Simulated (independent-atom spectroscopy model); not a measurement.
## X-ray reflectivity of TaN / Si

Simulated: specular X-ray reflectivity by Parratt recursion with Névot-Croce roughness and Henke factors; no beam divergence or background; θ is the grazing angle of incidence, not 2θ. Photon energy 8047.8 eV; layers from the top.

```
layer  density (g/cm³)  thickness (nm)  roughness of its top (nm)
  TaN            13.24            12.6                       0.85
   Si             2.33       substrate                       0.51
```

(θ (°), log₁₀ R): (0.100, -0.02), (0.150, -0.02), (0.200, -0.03), (0.250, -0.05), (0.300, -0.06), (0.350, -0.09), (0.400, -0.13), (0.450, -0.24), (0.500, -0.53), (0.550, -1.36), (0.600, -1.91), (0.650, -1.42), (0.700, -1.45), (0.750, -1.79), (0.800, -2.54), (0.850, -3.72), (0.900, -2.55), (0.950, -2.33), (1.000, -2.40), (1.050, -2.70), (1.100, -3.33), (1.150, -4.81), (1.200, -3.53), (1.250, -3.19), (1.300, -3.17), (1.350, -3.34), (1.400, -3.73), (1.450, -4.39), (1.500, -4.47), (1.550, -4.06), (1.600, -3.92), (1.650, -3.97), (1.700, -4.18), (1.750, -4.53), (1.800, -4.86), (1.850, -4.83), (1.900, -4.68), (1.950, -4.64), (2.000, -4.73), (2.050, -4.92)

The reflectivity stays below one half from 0.5° on. Away from its ends the grid shows 5 minima deeper than 0.02 in log₁₀ R, and log₁₀ R is -4.9 at 2.05°.
